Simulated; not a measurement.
## AuCu3-type RaIr3

The computed numbers are results of PBE, scalar-relativistic (no spin polarisation) in a plane-wave PAW code at 600 eV, 8×8×8 k-mesh, Gaussian smearing of 0.05 eV; PAW files: the program's generated set soft_2.

```yaml
crystal:
  lattice:
    - [4.54244, 0.00000, 0.00000]
    - [0.00000, 4.54244, 0.00000]
    - [0.00000, 0.00000, 4.54244]
  atoms:
    - { symbol: Ra, position: [0.00000, 0.00000, 0.00000] }
    - { symbol: Ir, position: [0.00000, 0.50000, 0.50000] }
    - { symbol: Ir, position: [0.50000, 0.50000, 0.00000] }
    - { symbol: Ir, position: [0.50000, 0.00000, 0.50000] }
```

This is a trial structure made by placing the elements on a prototype's sites, so it needn't be the stable form.

At this volume the pressure is -14.4 GPa, so the search was stopped short, and this level's equilibrium lies at a smaller volume.

The cell has space group Pm-3m (read at 0.01 Å). In it the stress is -14.37, -14.37, -14.37, 0.00, 0.00, 0.00 GPa and the largest force component 0.000 eV/Å. Each change below starts from this cell, without further relaxation. Stress is in GPa, positive in compression, in the order xx, yy, zz, yz, xz, xy; energies are counted from the cell above and are free energies with the smearing's entropy, which match forces and stress in a metal.

**Question.** What happens when atom 3 (Ir) is moved by 0.05 Å along z?

**Answer.** The energy changes by -6.2 meV per cell, and the force on it along the shift is 0.250 eV/Å (−F/u = -5.00 eV/Å²). Stress: -14.35, -14.35, -14.38, 0.00, 0.00, 0.00.
```
atom  Fx (eV/Å)     Fy      Fz
 Ra1      0.000  0.000  -0.019
 Ir2      0.000  0.000  -0.116
 Ir3      0.000  0.000   0.250
 Ir4      0.000  0.000  -0.116
```

**Question.** What happens when atom 4 (Ir) is moved by 0.20 Å along z?

**Answer.** The energy changes by 23.7 meV per cell, and the force on it along the shift is -0.278 eV/Å (−F/u = 1.39 eV/Å²). Stress: -13.56, -14.43, -14.07, 0.00, 0.00, 0.00.
```tsv
atom	Fx (eV/Å)	Fy	Fz
Ra1	0.000	0.000	0.643
Ir2	0.000	0.000	0.055
Ir3	0.000	0.000	-0.419
Ir4	0.000	0.000	-0.278
```
In a harmonic crystal the energy would rise by −½F·u = ½ × 1.39 × 0.20² eV = 27.8 meV, close to the run's value; the rest is anharmonic or numerical.

**Question.** What stress follows from an engineering strain of 2 % in yy, atoms carried along?

**Answer.** -14.97, -15.48, -14.97, 0.00, 0.00, 0.00 GPa; the energy changes by 174.7 meV per cell.
The change of the stress over the strain gives a clamped-atom stiffness of about 55 GPa for this component, a secant value that lies under the elastic constant in tension and over it in compression, by several per cent for each per cent of strain.
In a harmonic crystal the energy would rise by V(½Cε² − σ₀ε), with σ₀ the stress of the unstrained cell, = 174.6 meV, which matches.

**Question.** What stress follows from an engineering strain of -2 % in xx, atoms carried along?

**Answer.** -13.06, -13.67, -13.67, 0.00, 0.00, 0.00 GPa; the energy changes by -160.9 meV per cell.
The change of the stress over the strain gives a clamped-atom stiffness of about 66 GPa for this component, a secant value that lies under the elastic constant in tension and over it in compression, by several per cent for each per cent of strain.

**Question.** All atoms and the cell are disturbed at random:
```
CELL_PARAMETERS angstrom
4.52473 -0.04004 0.02487
-0.04004 4.46035 -0.03455
0.02487 -0.03455 4.60538
ATOMIC_POSITIONS crystal
Ra 0.96508 0.06532 0.03906
Ir 0.00821 0.53590 0.51230
Ir 0.53366 0.46781 0.94565
Ir 0.49305 0.93097 0.50298
```
Give the energy change, the stress and the forces.

**Answer.** 42.9 meV per cell; stress -11.66, -9.80, -11.62, -0.92, -0.06, -1.23 GPa.
```tsv
atom	Fx (eV/Å)	Fy	Fz
Ra1	1.437	-1.656	-0.476
Ir2	-0.057	1.183	0.784
Ir3	-1.068	1.709	-1.251
Ir4	-0.312	-1.235	0.943
```

**Question.** All atoms and the cell are disturbed at random:
```xyz
4
Lattice="4.6122 -0.0181 0.0104 -0.0181 4.5266 -0.0162 0.0104 -0.0162 4.5532" Properties=species:S:1:pos:R:3 pbc="T T T"
Ra   -0.0299    0.0877   -0.0175
Ir    0.0670    2.2357    2.3707
Ir    2.2767    2.1808   -0.0200
Ir    2.2907   -0.0119    2.2142
```
Give the energy change, the stress and the forces.

**Answer.** 163.0 meV per cell; stress -14.84, -14.29, -14.52, -0.17, -0.01, 0.24 GPa.
```
atom  Fx (eV/Å)      Fy      Fz
 Ra1      0.000  -0.793   0.236
 Ir2      0.416   0.263  -0.189
 Ir3     -0.182   0.318  -0.119
 Ir4     -0.233   0.212   0.072
```

These numbers lack spin–orbit coupling.

Timing: 7 timed runs behind this (PBE single point; inputs of 4 atoms) took 18 s to 1.8 min of wall time each (median 48 s), on 2 threads (processor not recorded). The program was a development build.
